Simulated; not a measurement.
# Is this Cu₅Ni stable against decomposition?

All numbers below come from DFT PBE, scalar-relativistic, plane waves, PAW. Settings: cutoff 420 eV, Γ-centred meshes spaced at most about 0.3 Å⁻¹, and about 0.25 Å⁻¹ or finer for metals (2π included), Gaussian smearing. No spin polarisation.

Energies over the elements count from the elements' standard structures at the same level, with no fitted energy shifts.

These are static total energies at zero pressure. For metals, differences of a few meV/atom aren't resolved. Spin polarisation was left out, though Ni can carry moments; a magnetic state may lie lower.

The competitors are the elements and 3 reference phases of this chemical system (from databases or known types: Cu3Ni, CuNi, CuNi3), relaxed at the same level; other known phases may be missing.

The candidate was reached from: Cu and Ni ordered on fcc sites.

```xyz
6
Lattice="2.5575 0.0000 0.0000 0.0000 2.5575 0.0000 0.0000 0.0000 10.7641" Properties=species:S:1:pos:R:3 pbc="T T T"
Cu    1.2788    1.2788    9.0186
Cu    0.0000    0.0000    7.2006
Cu    1.2788    1.2788    5.3820
Cu    0.0000    0.0000    3.5634
Cu    1.2788    1.2788    1.7455
Ni    0.0000    0.0000    0.0000
```

Problem. Is it stable, and against what?

Solution. Not stable. Its formation energy is 0.010 eV/atom. The lowest competing mixture at this composition is this:

```csv
phase,space group,source,share of atoms,ΔE_f (eV/atom)
Cu,-,element,0.8333,-0.0004
Ni,-,element,0.1667,-0.0004
```

The lowest database cells of Cu (-0.0004) and Ni (-0.0004) lie slightly below the reference, hence the non-zero entries.

The mixture lies at 0.000 eV/atom, and the candidate lies 10 meV/atom above it. The candidate matches no cell in the subsets of the Crystallography Open Database and the Materials Project at hand. That margin is within the range where metastable phases are often made. Checks: no imaginary mode at Γ (other wave vectors untested).
